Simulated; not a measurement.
MoS$_{2}$ (3R-MoS2 type, space group R3m)

```xyz
3
Lattice="1.5578 0.8994 5.7855 -1.5578 0.8994 5.7855 0.0000 -1.7988 5.7855" Properties=species:S:1:pos:R:3 pbc="T T T"
Mo     0.0000     0.0000     0.0007
S      0.0000     0.0000    13.1296
S      0.0000     0.0000    10.0110
```

In each cell atom 3 (S, nearest neighbour Mo at 2.381 Å; its periodic images, 3.1 Å or more away, move with it) moves by s·(0.707, 0.707, 0.000) (along Cartesian [110]), the rest being held.

The numbers are results of PBEsol-D3(BJ) (plane waves to 420 eV, PAW, scalar-relativistic), not measurements. k mesh 10×10×10 (Γ-centred), Fermi-Dirac smearing 0.05 eV. E stands for the smeared free energy. MoS2 is run without spin polarisation. MoS2 was relaxed with its symmetry unable to fall. This is one of several known forms of MoS2; the measured ambient cells at hand have space group No. 194. ΔE is measured from the undisplaced structure.

Successive frames, forces in eV/Å:

| frame | ΔE (meV/cell) | F on Mo1 | F on S2 | F on S3 |
|---|---|---|---|---|
| s = -0.096 Å | 50 | (-0.773, -0.725, 0.115) | (-0.002, 0.012, 0.002) | (0.775, 0.713, -0.117) |
| s = 0.000 Å | 0 | (0.000, 0.000, 0.000) | (0.000, 0.000, 0.000) | (0.000, 0.000, 0.000) |
| s = 0.096 Å | 47 | (0.678, 0.725, 0.104) | (-0.027, -0.012, 0.002) | (-0.651, -0.713, -0.106) |

Problem. What are the energy and the forces in the next frame, s = 0.192 Å?

Solution. ΔE (meV/cell) = 182.

```csv
atom,Fx,Fy,Fz
Mo1,1.247,1.436,0.393
S2,-0.080,-0.023,0.009
S3,-1.167,-1.413,-0.402
```

(A displaced cell: forces are minus the slopes of the energy, force constants its curvatures, and phonons follow from these.)
